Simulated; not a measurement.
An input:

Input:
```yaml
crystal:
  lattice:
    - [-1.5918532464, 1.5918532464, 1.5918532464]
    - [1.5918532464, -1.5918532464, 1.5918532464]
    - [1.5918532464, 1.5918532464, -1.5918532464]
  atoms:
    - { symbol: W, position: [0.0, 0.0, 0.0] }
kpoints:
  mp_grid: { grid: [18, 18, 18] }
  band_path:
    path:
      - [[0.0, 0.0, 0.0], [0.5, -0.5, 0.5], [0.0, 0.0, 0.5], [0.0, 0.0, 0.0], [0.25, 0.25, 0.25], [0.5, -0.5, 0.5]]  # Γ-H-N-Γ-P-H
      - [[0.25, 0.25, 0.25], [0.0, 0.0, 0.5]]  # P-N
    npoints: 18
basis: { xc_grid: 2 }
hamiltonian:
  xc: pbe
  pseudopotentials: { paw: { folder: ./paw }, kind: paw }
scf:
  n_extra_bands: 8
  convergence: { dr2_threshold: 0.0000000001 }
  occupations: { method: gaussian, width: 0.1 }
checkpoint: { write: metal.run }
output:
  forces: true
  stress: true
  eigenvalues: true
  cutoff_correction: 700 eV
  dos:
    e_range: [-15.0, 12.0]
    de: 0.05
    nscf_kmesh: { grid: [27, 27, 27] }
    projected: { site_lists: { cell: [W] } }
```

**Question.** How many symmetry operations and irreducible k-points will the run report?

**Answer.** 48 operations, 195 of 5832 k-points.

**Question.** With a cutoff of 420 eV, how many plane waves at Γ?

**Answer.** 321.

It took around 6 core-seconds (rough) on shared server cores.

Space group Im-3m (bcc (W type)). Symmetry was held in the PBE relaxation. No spin polarisation was allowed. Spin–orbit coupling is left out wherever it is not named.

Potentials: the earlier of the program's two PAW sets.

The program is a plane-wave DFT code.
